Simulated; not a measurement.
# Polymorphs of BaTiO2

Method: DFT PBE, scalar-relativistic, plane waves, PAW. Settings: cutoff 420 eV, Γ-centred meshes spaced at most about 0.3 Å⁻¹, and about 0.25 Å⁻¹ or finer for metals (2π included), Gaussian smearing. Spin is collinear in cells that carry moments; the others ran without spin or lost their moments.

Formation energies are uncorrected and refer to the elements' standard structures at the same level (O₂ as a molecule).

Temperature and zero-point effects are left out. Larger cells and other orderings weren't all tried, so the list isn't exhaustive. In such compounds of Ti a zero gap at this level may well be an artefact, since no Hubbard U is applied. Another magnetic order may lie lower.

Invented guesses were relaxed alike, and ends that match in structure, energy and magnetic state were merged. ΔE counts from the first row. Coordination counts O atoms around Ba and Ti (those within 1.25 times the shortest such distance or 1.15 times the sum of covalent radii, 1.27 where that leaves under three; the shortest distance is added where it exceeds 1.18 times the sum of covalent radii). The ends were matched against large subsets of the Crystallography Open Database and the Materials Project, so a missing match doesn't prove that a structure is unreported.

```tsv
#	reached from	type and space group	atoms	Å³/atom	coordination	ΔE (meV/atom)	gap on mesh (eV)	moments	in databases
1	MnCdO2 type (P4/mmm)	P4/mmm (No. 123)	4	16.6	Ba 6, Ti 6	0	0.00	parallel, 1.5 μB	no match
2	random cell	P4/mmm (No. 123)	4	14.8	Ba 2, Ti 8	253	0.00	none	no match
3	random cell	P6/mmm (No. 191)	4	19.2	Ba 12 from 3.9 Å, Ti 6	748	0.00	none	no match
4	random cell	P6/mmm (No. 191)	4	35.5	Ba 6, Ti 12 from 5.0 Å	2044	0.00	parallel, 2.5 μB	no match
```

The lowest: Space group P4/mmm (No. 123), tetragonal, a = 3.613 Å, c = 5.076 Å. Ba is surrounded by 6 O at 2.54–2.55 Å, 8 Ti at 3.60 Å and 4 Ba at 3.61 Å; around Ti lie 6 O at 2.54–2.55 Å, 8 Ba at 3.60 Å and 4 Ti at 3.61 Å; around O on its first site lie 2 Ti at 2.54 Å and 4 Ba at 2.55 Å; around O on its second site lie 2 Ba at 2.54 Å and 4 Ti at 2.55 Å. Its energy over the elements is −1.72 eV/atom. Whether it is stable depends on the other phases of the system, which aren't compared here. An observed structure of this formula, if there is one, may be missing.

```cif
data_structure
_symmetry_space_group_name_H-M 'P4/mmm'
_symmetry_Int_Tables_number 123
_cell_length_a 3.6132
_cell_length_b 3.6132
_cell_length_c 5.0760
_cell_angle_alpha 90.000
_cell_angle_beta 90.000
_cell_angle_gamma 90.000
_cell_volume 66.27
loop_
_atom_site_label
_atom_site_type_symbol
_atom_site_symmetry_multiplicity
_atom_site_Wyckoff_symbol
_atom_site_fract_x
_atom_site_fract_y
_atom_site_fract_z
_atom_site_occupancy
Ba1 Ba 1 a 0.00000 0.00000 0.00000 1
Ti1 Ti 1 d 0.50000 0.50000 0.50000 1
O1 O 1 c 0.50000 0.50000 0.00000 1
O2 O 1 b 0.00000 0.00000 0.50000 1
```

The second: Space group P4/mmm (No. 123), tetragonal, a = 2.864 Å, c = 7.209 Å. Ba has 2 O at 2.46 Å and 4 Ba at 2.86 Å; around Ti lie 8 O at 2.33 Å and 4 Ti at 2.86 Å; O has 1 O at 2.29 Å, 4 Ti at 2.33 Å, 1 Ba at 2.46 Å and 4 O at 2.86 Å. Counting O atoms around Ba and Ti, the first has Ba 6, Ti 6 and the second has Ba 2, Ti 8. Cells relaxed within their symmetry can be saddle points. Some candidate types were left out of the draw beforehand, so a known form may be missing.
